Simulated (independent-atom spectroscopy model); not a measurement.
# X-ray reflectivity of AlAs / Cu / NiO / TaN / SiO₂

Simulated: specular X-ray reflectivity by Parratt recursion with Névot-Croce roughness and Henke factors; no beam divergence or background; θ is the grazing angle of incidence, not 2θ. Photon energy 17479.3 eV; layers from the top.

```csv
layer,density (g/cm³),thickness (nm),roughness of its top (nm)
AlAs,3.75,24.4,0.82
Cu,8.36,2.15,0.72
NiO,6.21,3.79,0.54
TaN,13.36,2.31,0.5
SiO₂,2.2,substrate,0.77
```

(θ (°), log₁₀ R): (0.060, -0.02), (0.070, -0.03), (0.080, -0.04), (0.090, -0.04), (0.100, -0.06), (0.110, -0.08), (0.120, -0.12), (0.130, -0.28), (0.140, -1.13), (0.150, -0.36), (0.160, -0.30), (0.170, -0.46), (0.180, -0.76), (0.190, -0.73), (0.200, -0.64), (0.210, -0.73), (0.220, -1.01), (0.230, -1.50), (0.240, -1.63), (0.250, -1.49), (0.260, -1.58), (0.270, -1.99), (0.280, -2.67), (0.290, -2.10), (0.300, -1.77), (0.310, -1.71), (0.320, -1.84), (0.330, -2.00), (0.340, -1.95), (0.350, -1.78), (0.360, -1.68), (0.370, -1.70), (0.380, -1.82), (0.390, -1.98), (0.400, -2.07), (0.410, -2.04), (0.420, -2.00), (0.430, -2.04), (0.440, -2.17), (0.450, -2.39), (0.460, -2.61), (0.470, -2.69), (0.480, -2.67), (0.490, -2.71), (0.500, -2.88), (0.510, -3.21), (0.520, -3.63), (0.530, -3.62), (0.540, -3.41), (0.550, -3.36)

The reflectivity stays below one half from 0.17° on. Away from its ends the grid shows 7 minima deeper than 0.02 in log₁₀ R, and log₁₀ R is -3.4 at 0.55°.
